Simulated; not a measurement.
Geometry optimisation: input, command and trajectory.

```yaml
crystal:
  lattice:
    - [3.7854453476, 2.1855278904, 6.1427129124]
    - [-3.7854453476, 2.1855278904, 6.1427129124]
    - [0.0, -4.3710557809, 6.1427129124]
  atoms:
    - { symbol: Li, position: [0.25, 0.25, 0.25] }
    - { symbol: Li, position: [0.75, 0.75, 0.75] }
    - { symbol: Sc, position: [0.0, 0.0, 0.0] }
    - { symbol: Sc, position: [0.5, 0.5, 0.5] }
    - { symbol: I, position: [0.7943, 0.7057, 0.25] }
    - { symbol: I, position: [0.25, 0.7943, 0.7057] }
    - { symbol: I, position: [0.7057, 0.25, 0.7943] }
    - { symbol: I, position: [0.2057, 0.2943, 0.75] }
    - { symbol: I, position: [0.75, 0.2057, 0.2943] }
    - { symbol: I, position: [0.2943, 0.75, 0.2057] }
basis:
  ecutwfc: 420
kpoints:
  mp_grid: { grid: [3, 3, 3] }
hamiltonian:
  xc: pbe
scf:
  occupations: { method: gaussian, width: 0.1 }
  lower_state_search: "off"
output:
  forces: true
  stress: true
  eigenvalues: true
relax:
  adjacent_minimum: "off"
  f_tol: 0.04
  max_steps: 70
  cell: { stress_tol: 0.4 }
```

```bash
dft run input.yaml --threads 1 --pin off --max-ram 2560MiB --backend cpu --events-out ev --progress --plain --runs-dir out
```

Theory: DFT PBE, scalar-relativistic, plane waves, PAW.

Of 8 frames 8 are shown, positions in Å and forces in eV/Å; the SCF threshold varies from step to step. Steps run on the plane waves of an earlier cell, with a Pulay correction in the pressure. The basis is chosen afresh for the last frame, the zero of the energies, and at times for earlier ones too; energy and pressure step there, also at an unchanged geometry.

```xyz
10
Lattice="3.7854 2.1855 6.1427 -3.7854 2.1855 6.1427 0.0000 -4.3711 6.1427" Properties=species:S:1:pos:R:3:forces:R:3 pbc="T T T" step=1 free_energy_over_end_meV_per_atom=335.37 pressure_GPa=8.46
Li    0.0000    0.0000    4.6070    0.0000    0.0000    0.0000
Li    0.0000    0.0000   13.8211    0.0000    0.0000    0.0000
Sc    0.0000    0.0000    0.0000    0.0000    0.0000    0.0000
Sc    0.0000    0.0000    9.2141    0.0000    0.0000    0.0000
I     0.3354    2.1855   10.7497    0.6669    0.0000    0.0000
I    -2.0604   -0.8023   10.7497   -0.3335    0.5776    0.0000
I     1.7250   -1.3832   10.7497   -0.3335   -0.5776    0.0000
I    -0.3354   -2.1855    7.6784   -0.6669    0.0000    0.0000
I     2.0604    0.8023    7.6784    0.3335   -0.5776    0.0000
I    -1.7250    1.3832    7.6784    0.3335    0.5776    0.0000
10
Lattice="3.9607 2.2867 6.4422 -3.9607 2.2867 6.4422 0.0000 -4.5734 6.4422" Properties=species:S:1:pos:R:3:forces:R:3 pbc="T T T" step=2 free_energy_over_end_meV_per_atom=160.04 pressure_GPa=1.82
Li    0.0000    0.0000    4.8317    0.0000    0.0000    0.0000
Li    0.0000    0.0000   14.4950    0.0000    0.0000    0.0000
Sc    0.0000    0.0000    0.0000    0.0000    0.0000    0.0000
Sc    0.0000    0.0000    9.6633    0.0000    0.0000    0.0000
I     0.4738    2.2867   11.2739    0.4828    0.0000    0.0000
I    -2.2172   -0.7330   11.2739   -0.2414    0.4182    0.0000
I     1.7434   -1.5537   11.2739   -0.2414   -0.4182    0.0000
I    -0.4738   -2.2867    8.0528   -0.4828    0.0000    0.0000
I     2.2172    0.7330    8.0528    0.2414   -0.4182    0.0000
I    -1.7434    1.5537    8.0528    0.2414    0.4182    0.0000
10
Lattice="3.9928 2.3053 6.5304 -3.9928 2.3053 6.5304 0.0000 -4.6105 6.5304" Properties=species:S:1:pos:R:3:forces:R:3 pbc="T T T" step=3 free_energy_over_end_meV_per_atom=95.91 pressure_GPa=0.05
Li    0.0000    0.0000    4.8978    0.0000    0.0000    0.0000
Li    0.0000    0.0000   14.6933    0.0000    0.0000    0.0000
Sc    0.0000    0.0000    0.0000    0.0000    0.0000    0.0000
Sc    0.0000    0.0000    9.7955    0.0000    0.0000    0.0000
I     0.6830    2.3053   11.4281    0.4365    0.0000    0.0000
I    -2.3379   -0.5612   11.4281   -0.2183    0.3780    0.0000
I     1.6549   -1.7441   11.4281   -0.2183   -0.3780    0.0000
I    -0.6830   -2.3053    8.1629   -0.4365    0.0000    0.0000
I     2.3379    0.5612    8.1629    0.2183   -0.3780    0.0000
I    -1.6549    1.7441    8.1629    0.2183    0.3780    0.0000
10
Lattice="3.9647 2.2890 6.5877 -3.9647 2.2890 6.5877 0.0000 -4.5780 6.5877" Properties=species:S:1:pos:R:3:forces:R:3 pbc="T T T" step=4 free_energy_over_end_meV_per_atom=42.97 pressure_GPa=-0.67
Li    0.0000    0.0000    4.9407    0.0000    0.0000    0.0000
Li    0.0000    0.0000   14.8222    0.0000    0.0000    0.0000
Sc    0.0000    0.0000    0.0000    0.0000    0.0000    0.0000
Sc    0.0000    0.0000    9.8815    0.0000    0.0000    0.0000
I     0.8834    2.2890   11.5284    0.3423    0.0000    0.0000
I    -2.4241   -0.3794   11.5284   -0.1712    0.2965    0.0000
I     1.5406   -1.9096   11.5284   -0.1712   -0.2965    0.0000
I    -0.8834   -2.2890    8.2346   -0.3423    0.0000    0.0000
I     2.4241    0.3794    8.2346    0.1712   -0.2965    0.0000
I    -1.5406    1.9096    8.2346    0.1712    0.2965    0.0000
10
Lattice="3.8926 2.2474 6.6486 -3.8926 2.2474 6.6486 0.0000 -4.4947 6.6486" Properties=species:S:1:pos:R:3:forces:R:3 pbc="T T T" step=5 free_energy_over_end_meV_per_atom=6.00 pressure_GPa=-0.65
Li    0.0000    0.0000    4.9865    0.0000    0.0000    0.0000
Li    0.0000    0.0000   14.9594    0.0000    0.0000    0.0000
Sc    0.0000    0.0000    0.0000    0.0000    0.0000    0.0000
Sc    0.0000    0.0000    9.9729    0.0000    0.0000    0.0000
I     1.0658    2.2474   11.6351    0.0751    0.0000    0.0000
I    -2.4792   -0.2007   11.6351   -0.0376    0.0651    0.0000
I     1.4134   -2.0467   11.6351   -0.0376   -0.0651    0.0000
I    -1.0658   -2.2474    8.3108   -0.0751    0.0000    0.0000
I     2.4792    0.2007    8.3108    0.0376   -0.0651    0.0000
I    -1.4134    2.0467    8.3108    0.0376    0.0651    0.0000
10
Lattice="3.8199 2.2054 6.7331 -3.8199 2.2054 6.7331 0.0000 -4.4108 6.7331" Properties=species:S:1:pos:R:3:forces:R:3 pbc="T T T" step=6 free_energy_over_end_meV_per_atom=3.38 pressure_GPa=-0.10
Li    0.0000    0.0000    5.0498    0.0000    0.0000    0.0000
Li    0.0000    0.0000   15.1494    0.0000    0.0000    0.0000
Sc    0.0000    0.0000    0.0000    0.0000    0.0000    0.0000
Sc    0.0000    0.0000   10.0996    0.0000    0.0000    0.0000
I     1.1335    2.2054   11.7828   -0.1666    0.0000    0.0000
I    -2.4767   -0.1211   11.7828    0.0833   -0.1442    0.0000
I     1.3432   -2.0843   11.7828    0.0833    0.1442    0.0000
I    -1.1335   -2.2054    8.4163    0.1666    0.0000    0.0000
I     2.4767    0.1211    8.4163   -0.0833    0.1442    0.0000
I    -1.3432    2.0843    8.4163   -0.0833   -0.1442    0.0000
10
Lattice="3.7904 2.1884 6.8493 -3.7904 2.1884 6.8493 0.0000 -4.3767 6.8493" Properties=species:S:1:pos:R:3:forces:R:3 pbc="T T T" step=7 free_energy_over_end_meV_per_atom=0.58 pressure_GPa=0.03
Li    0.0000    0.0000    5.1370    0.0000    0.0000    0.0000
Li    0.0000    0.0000   15.4109    0.0000    0.0000    0.0000
Sc    0.0000    0.0000    0.0000    0.0000    0.0000    0.0000
Sc    0.0000    0.0000   10.2740    0.0000    0.0000    0.0000
I     1.0583    2.1884   11.9863    0.0071    0.0000    0.0000
I    -2.4243   -0.1777   11.9863   -0.0036    0.0062    0.0000
I     1.3660   -2.0107   11.9863   -0.0036   -0.0062    0.0000
I    -1.0583   -2.1884    8.5616   -0.0071    0.0000    0.0000
I     2.4243    0.1777    8.5616    0.0036   -0.0062    0.0000
I    -1.3660    2.0107    8.5616    0.0036    0.0062    0.0000
10
Lattice="3.7904 2.1884 6.8493 -3.7904 2.1884 6.8493 0.0000 -4.3767 6.8493" Properties=species:S:1:pos:R:3:forces:R:3 pbc="T T T" step=8 free_energy_over_end_meV_per_atom=0.00 pressure_GPa=0.05
Li    0.0000    0.0000    5.1370    0.0000    0.0000    0.0000
Li    0.0000    0.0000   15.4109    0.0000    0.0000    0.0000
Sc    0.0000    0.0000    0.0000    0.0000    0.0000    0.0000
Sc    0.0000    0.0000   10.2740    0.0000    0.0000    0.0000
I     1.0583    2.1884   11.9863    0.0072    0.0000    0.0000
I    -2.4243   -0.1777   11.9863   -0.0036    0.0062    0.0000
I     1.3660   -2.0107   11.9863   -0.0036   -0.0062    0.0000
I    -1.0583   -2.1884    8.5616   -0.0072    0.0000    0.0000
I     2.4243    0.1777    8.5616    0.0036   -0.0062    0.0000
I    -1.3660    2.0107    8.5616    0.0036    0.0062    0.0000
```

The start puts this composition into another compound's structure type, which needn't suit it. At the end the space group is R-3c (tolerance 0.05 Å).

Time: 90 s on 1 thread of Arm Neoverse V2 (shared host), peak memory 0.67 GiB.

The k mesh is coarse. Spin polarisation was left out, and a magnetic state may lie lower.